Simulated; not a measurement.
A run. Input:

Input:
```yaml
crystal:
  lattice:
    - [2.56, 0.0, 0.0]
    - [0.0, 2.56, 0.0]
    - [0.0, 0.0, 5.98]
  atoms:
    - { symbol: C, position: [0.0, 0.0, 0.75] }
    - { symbol: C, position: [0.0, 0.0, 0.25] }
    - { symbol: C, position: [0.5, 0.0, 0.887124] }
    - { symbol: C, position: [0.5, 0.0, 0.112876] }
    - { symbol: C, position: [0.0, 0.5, 0.387124] }
    - { symbol: C, position: [0.0, 0.5, 0.612876] }
kpoints:
  mp_grid: { grid: [9, 9, 4] }
hamiltonian:
  xc: r2scan
  pseudopotentials: { paw: { folder: ./paw }, kind: paw }
scf:
  occupations: { method: gaussian, width: 0.05 }
relax:
  f_tol: 0.02
  max_steps: 150
  cell: {}
output: { eigenvalues: true }
```

Output (shortened):

```
Pseudopotential: C, paw, valence charge 4
Functional definition: r2SCAN
Crystal: 6 atoms, lattice volume = 39.191 Å³
Basis set: ecut = 500 eV, 1017 PW (Γ), exchange–correlation on 80×80×180 points (64 copies of the dense FFT grid, shifted against one another)
Bands: 18, of which v1, the nominal top of the filled ones, is band 12 counted from 1 (11 counted from 0)
Symmetry: 16 space group operations
Space group: P42/mmc (ITA 131), of the structure as read, at distance tolerance 3.4e-5 Å
k-points: 45 of 324
SCF 1 converged in 7 iterations: F = -1506.344484 eV  dr2 = 1.13e-8
relax step   1: F+E_penalty+E_count = -1506.34448424 eV  Δ(F+E_penalty+E_count) = +0.000e0 eV  max|allowed force component| = 1.022e0 eV/Å  Δτ_max = 0.0000 Å  P = +4.691 GPa  Ω = 39.191 Å³  (7 SCF iters, dr2 threshold 1.00e-7 eV, accepted)
Crystal: 6 atoms, lattice volume = 39.704 Å³
SCF 2 converged in 5 iterations: F = -1506.377157 eV  dr2 = 4.79e-8
relax step   2: F+E_penalty+E_count = -1506.37715677 eV  Δ(F+E_penalty+E_count) = -3.267e-2 eV  max|allowed force component| = 6.163e-1 eV/Å  Δτ_max = 0.0022 Å  P = +1.947 GPa  Ω = 39.704 Å³  energy of the carried Pulay correction = -1.446e-4 eV  (5 SCF …
Crystal: 6 atoms, lattice volume = 40.015 Å³
Basis set: ecut = 500 eV, 1033 PW (Γ), exchange–correlation on 80×80×180 points (64 copies of the dense FFT grid, shifted against one another)
SCF 3 converged in 5 iterations: F = -1506.388592 eV  dr2 = 5.21e-7
relax step   3: F+E_penalty+E_count = -1506.38859174 eV  Δ(F+E_penalty+E_count) = -1.143e-2 eV  max|allowed force component| = 2.129e-1 eV/Å  Δτ_max = 0.0058 Å  P = +0.498 GPa  Ω = 40.015 Å³  energy of the carried Pulay correction = -2.314e-4 eV  (5 SCF …
Crystal: 6 atoms, lattice volume = 40.222 Å³
SCF 4 converged in 4 iterations: F = -1506.390708 eV  dr2 = 5.98e-7
relax step   4: F+E_penalty+E_count = -1506.39070761 eV  Δ(F+E_penalty+E_count) = -2.116e-3 eV  max|allowed force component| = 1.582e-1 eV/Å  Δτ_max = 0.0032 Å  P = +0.015 GPa  Ω = 40.222 Å³  energy of the carried Pulay correction = -2.886e-4 eV  (4 SCF …
Crystal: 6 atoms, lattice volume = 40.161 Å³
SCF 5 converged in 4 iterations: F = -1506.390125 eV  dr2 = 7.04e-8
relax step   5: F+E_penalty+E_count = -1506.39012477 eV  Δ(F+E_penalty+E_count) = +5.828e-4 eV  max|allowed force component| = 2.058e-1 eV/Å  Δτ_max = 0.0032 Å  P = +0.189 GPa  Ω = 40.161 Å³  energy of the carried Pulay correction = -2.717e-4 eV  (4 SCF …
Crystal: 6 atoms, lattice volume = 40.192 Å³
SCF 6 converged in 6 iterations: F = -1506.391092 eV  dr2 = 1.02e-11
relax step   6: F+E_penalty+E_count = -1506.39109206 eV  Δ(F+E_penalty+E_count) = -3.845e-4 eV  max|allowed force component| = 8.107e-3 eV/Å  Δτ_max = 0.0011 Å  P = +0.001 GPa  Ω = 40.192 Å³  energy of the carried Pulay correction = -2.803e-4 eV  (6 SCF iters, accepted)
Crystal: 6 atoms, lattice volume = 40.196 Å³
SCF 7 converged in 3 iterations: F = -1506.391094 eV  dr2 = 9.34e-9
relax step   7: F+E_penalty+E_count = -1506.39109447 eV  Δ(F+E_penalty+E_count) = -2.410e-6 eV  max|allowed force component| = 9.375e-4 eV/Å  Δτ_max = 0.0000 Å  P = -0.003 GPa  Ω = 40.196 Å³  energy of the carried Pulay correction = -2.814e-4 eV  (3 SCF …
Crystal: 6 atoms, lattice volume = 40.196 Å³
SCF 8 converged in 4 iterations: F = -1506.391337 eV  dr2 = 1.96e-11
relax step   8: F+E_penalty+E_count = -1506.39133684 eV  Δ(F+E_penalty+E_count) = -2.424e-4 eV  max|allowed force component| = 9.238e-4 eV/Å  Δτ_max = 0.0000 Å  P = -0.011 GPa  Ω = 40.196 Å³  stress off target by 1.41e-2 GPa  SCF on the basis re-selected at …
SCF converged after 4 iterations
Stability not checked: this state was not tested for a lower state beside it, because too few of the mixer's solves of this state at the end of the SCF gave a …
Free energy (F): -1506.391337 eV
Harris-Foulkes:  -1506.391337 eV  (|F-HF|=1.02e-11)
Internal energy: -1506.389763 eV  (E = F + TS)
E sigma→0 (E₀):  -1506.390550 eV
Entropy (-TS):   -0.001574 eV (-0.262 meV/atom)
Fermi energy:    11.035272 eV
--- Per-component energies (eV) ---
  E_band       = 30.233586
  E_kinetic    = 531.436474
  E_local      = -484.531062  (includes V_loc(G=0)·N_el)
  E_nonlocal   = 137.627043
  E_hartree    = 126.680852
  E_xc         = -277.733228
  E_vxc        = -381.959576  (∫ρ·V_xc dr)
  E_paw        = -608.984793  (= ΣΔE_a)
  E_vpaw       = -46.232357  (= ΣTr[D̂ρ^β])
  E_aug_tail   = 0.000013  (compensation charges beyond the density's cutoff)
  E_vtau       = 20.531326  (kinetic-family band-sum trace: ∫τ·v_τ [+ j·A + Jᵃ·Aᵃ] dr)
  E_ewald      = -930.736419
  E_core_change = -0.148643  (= ΣΔE_core)
  E_smearing   = -0.001574  (= −TS)
  E_closure    =  0.000000  (closes the sum)
  Σ components = -1506.391337   (vs F -1506.391337, Δ=0.00e0)
--- Forces (eV/Å), atoms counted from 1 ---
  atom   1  C      0.00000000     0.00000000     0.00000000
  atom   2  C      0.00000000     0.00000000     0.00000000
  atom   3  C      0.00000000     0.00000000     0.00092383
  atom   4  C      0.00000000     0.00000000    -0.00092383
  atom   5  C      0.00000000     0.00000000     0.00092383
  atom   6  C      0.00000000     0.00000000    -0.00092383
  max |Σ_I F_I| component: 5.55e-17 eV/Å
--- Stress (GPa, compression-positive) ---
       -0.014090       0.000000       0.000000
        0.000000      -0.014090       0.000000
        0.000000       0.000000      -0.004983
  P = ⅓ Tr σ = -0.0111 GPa (-0.111 kbar)
--- Band table (eV; the first three rows and the last of 45) ---
  k-point 0: bands = ["-10.8525", "-8.2956", "-6.8141", "0.0896", "2.3432", "4.1761", "4.1761", "6.3921", "6.3921", "8.0911", "10.3412", "10.3412", "14.4093", "15.5102", "16.7786", "17.4387", "17.4387", "18.5513"]
  k-point 1: bands = ["-10.6520", "-9.1193", "-5.6408", "-1.4884", "3.9067", "4.3113", "4.3113", "6.0200", "6.0200", "7.5137", "11.0061", "11.0061", "14.5138", "15.2502", "16.0853", "16.0853", "17.0880", "18.3048"]
  k-point 2: bands = ["-10.0590", "-10.0590", "-3.6762", "-3.6762", "4.5030", "4.5030", "5.6331", "5.6331", "5.9747", "5.9747", "11.8440", "11.8440", "14.8214", "14.8214", "14.8791", "14.8791", "17.7079", "17.7079"]
  k-point 44: bands = ["-4.7746", "-4.7746", "-3.0102", "-3.0102", "-0.3774", "-0.3774", "2.5214", "2.5214", "3.8919", "3.8919", "5.0217", "5.0217", "12.4478", "12.4478", "16.9199", "16.9199", "20.8355", "20.8355"]
--- Relaxed structure (7 steps of the walk, 6 accepted, 1 SCFs on fresh bases) ---
  F+E_penalty+E_count = -1506.39133684 eV   max|allowed force component| = 9.238e-4 eV/Å   (the final SCF, on the basis selected at the relaxed cell)
  cell:  # Å, volume = 40.1956 Å³
    - [2.5961378433321274, 0.0, 0.0]
    - [0.0, 2.5961378433321274, 0.0]
    - [0.0, 0.0, 5.963795285040665]
  atoms:
    - { symbol: C, position: [0.0, 0.0, 0.75] }
    - { symbol: C, position: [0.0, 0.0, 0.25] }
    - { symbol: C, position: [0.5, 0.0, 0.8888195720019652] }
    - { symbol: C, position: [0.5, 0.0, 0.11118042799803486] }
    - { symbol: C, position: [0.0, 0.5, 0.38881957200196526] }
    - { symbol: C, position: [0.0, 0.5, 0.6111804279980348] }
```

Cost: very roughly 50 core-seconds on shared cores.

Space group P4_2/mmc. The start of the workflow was typed in or built on a structure type; neither database checked (COD, Materials Project) lists it. It is not the phase usual at ambient conditions (space group No. 194, 227). Symmetry was held in the r²SCAN relaxation; its stability against distortions is not shown here.

Potentials: the earlier of the program's two PAW sets. The files were generated under PBE; for other functionals the program regenerates the frozen cores, and for LDA and PBEsol the local potential too.

The program is a plane-wave DFT code.
